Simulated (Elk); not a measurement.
## Turning relativity up and down in LaCu2

```yaml
crystal:
  lattice:
    - [4.34500, 0.00000, 0.00000]
    - [-2.17250, 3.76288, 0.00000]
    - [0.00000, 0.00000, 3.81900]
  atoms:
    - { symbol: La, position: [0.00000, 0.00000, 0.00000] }
    - { symbol: Cu, position: [0.33333, 0.66667, 0.50000] }
    - { symbol: Cu, position: [0.66667, 0.33333, 0.50000] }
```

The cell is entry 1524225 of the Crystallography Open Database, unrelaxed.

Computed with Elk 11.2.3 (with local patches); functional PBE, with spin–orbit coupling. Settings: a Γ-centred 8×8×8 k mesh, Fermi–Dirac smearing of 0.054 eV, R·Kmax = 7.5, lmax = 8, sphere radii La 2.62, Cu 2.25 bohr, no spin polarisation. Methods: all-electron APW+lo with Dirac cores.

Elk adds spin–orbit coupling in a second variation, which leaves splittings of heavy p states low (gaps of thallium halides came out 0.2 eV above those of Dirac's equation). Elk's basis wasn't converged run by run.

The speed of light is multiplied by the factor in the first column at a fixed cell: 100 is the non-relativistic limit, and factors under 1 make relativity stronger than in nature. Core levels are depths below the Fermi level (valence top where gapped).

```tsv
c/c0	La 4s (eV)	La 4p splitting (eV)	sphere electrons − Z, La
0.75	280.1	33.78	-2.873
0.9	?	21.78	-2.854
1	259.4	17.12	-2.844
```

Problem. Give the missing entry: row "0.9", column "La 4s (eV)".

Solution. 265.3.

Problem. One more run gave La 4s (eV) = 238.8, La 4p splitting (eV) = 1.71, sphere electrons − Z, La = -2.773. By which factor was the speed of light scaled?

Solution. 3. 

Problem. How does the La 4p splitting scale with c?

Solution. From c/c0 = 0.75 to 1 it falls from 33.78 to 17.12 eV, a power of c^-2.36. First-order theory gives c^−2; the excess comes from higher orders in (Z/c)², which pull the p1/2 state in.

Cost: 4 timed runs behind this (inputs of 3 atoms) took 11 to 14 min of wall time each, on one thread of Intel Xeon Platinum 8488C (Sapphire Rapids). Launch command: `OMP_NUM_THREADS=1 elk`. The hosts were shared, so the times are rough.
